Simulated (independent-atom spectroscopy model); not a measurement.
X-ray reflectivity of MoS₂ / ZnO / NiO / SiC

Model calculation of the specular X-ray reflectivity by Parratt recursion with Névot-Croce roughness and Henke factors; no beam divergence or background; θ is the grazing angle of incidence, not 2θ. Photon energy 8047.8 eV; layers from the top.

| layer | density (g/cm³) | thickness (nm) | roughness of its top (nm) |
| --- | --- | --- | --- |
| MoS₂ | 4.5 | 34.9 | 0.11 |
| ZnO | 5.05 | 24.6 | 0.26 |
| NiO | 6.63 | 47.7 | 0.16 |
| SiC | 3.21 | substrate | 0.22 |

```
θ (°)  log₁₀ R
 0.06    -0.01
 0.07    -0.01
 0.08    -0.01
 0.09    -0.01
  0.1    -0.02
 0.11    -0.02
 0.12    -0.02
 0.13    -0.02
 0.14    -0.02
 0.15    -0.03
 0.16    -0.03
 0.17    -0.03
 0.18    -0.03
 0.19    -0.04
  0.2    -0.04
 0.21    -0.04
 0.22    -0.05
 0.23    -0.05
 0.24    -0.06
 0.25    -0.07
 0.26    -0.08
 0.27    -0.10
 0.28    -0.12
 0.29    -0.17
  0.3    -0.34
 0.31    -0.61
 0.32    -0.41
 0.33    -1.71
 0.34    -0.45
 0.35    -0.96
 0.36    -1.08
 0.37    -0.89
 0.38    -0.81
 0.39    -1.73
  0.4    -1.38
 0.41    -1.83
 0.42    -1.08
 0.43    -1.43
 0.44    -2.05
 0.45    -1.62
```

The reflectivity stays below one half from 0.3° on. Away from its ends the grid shows 6 minima deeper than 0.02 in log₁₀ R, and log₁₀ R is -1.6 at 0.45°.
